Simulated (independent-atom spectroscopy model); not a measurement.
Simulated: specular X-ray reflectivity by Parratt recursion with Névot-Croce roughness and Henke factors; no beam divergence or background; θ is the grazing angle of incidence, not 2θ. Photon energy 10000 eV (λ = 1.2398 Å).

Q: A film of LiF lies on SiC (density 3.21 g/cm³, roughness 0.61 nm). What thickness, density and surface roughness give this curve?

```
θ (°)  log₁₀ R
  0.1     0.00
 0.15     0.00
  0.2    -0.03
 0.25    -2.57
  0.3    -1.87
 0.35    -1.99
  0.4    -2.32
 0.45    -2.87
  0.5    -3.68
 0.55    -3.67
  0.6    -3.39
 0.65    -3.39
  0.7    -3.58
 0.75    -3.99
  0.8    -4.68
 0.85    -4.91
  0.9    -4.51
 0.95    -4.41
    1    -4.52
 1.05    -4.83
  1.1    -5.43
 1.15    -6.14
  1.2    -5.61
 1.25    -5.37
  1.3    -5.40
 1.35    -5.63
  1.4    -6.12
 1.45    -7.13
  1.5    -6.86
 1.55    -6.40
  1.6    -6.32
 1.65    -6.47
  1.7    -6.85
 1.75    -7.66
  1.8    -8.57
 1.85    -7.53
  1.9    -7.32
 1.95    -7.39
    2    -7.67
 2.05    -8.25
```

A: The curve was made with thickness 11 nm, density 2.41 g/cm³ and roughness 0.71 nm. In a fit the fringe spacing fixes the thickness, the fringe contrast the density (the film is lighter than the substrate, whose critical angle can dominate), and the decay at high angle the roughness. Three successive clear minima on this grid, from 1.15° to 1.8°, give λ/(2Δsin θ) ≈ 11 nm without a refraction correction.
